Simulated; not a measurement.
**Question.** Monolayer BP2 (buckled pentagonal (penta-graphene)-type, P-42_1m in the vacuum cell, 6 atoms) is relaxed with DFT-r²SCAN+D4 with PAW potentials. What in-plane lattice and thickness result?

**Answer.** a = 4.541 Å; 1.98 Å between the outermost nuclei.

Electronic character: metallic. Work function: 5.26 eV. Bader charges: B +0.53, P -0.27 e.

The layer was typed in or built on a layer type; whether it exists free-standing was not checked. The cell was relaxed with r²SCAN+D4 under the symmetry of its start; whether a distortion lowers the energy is not shown.

Potentials: the later of the program's two PAW sets.
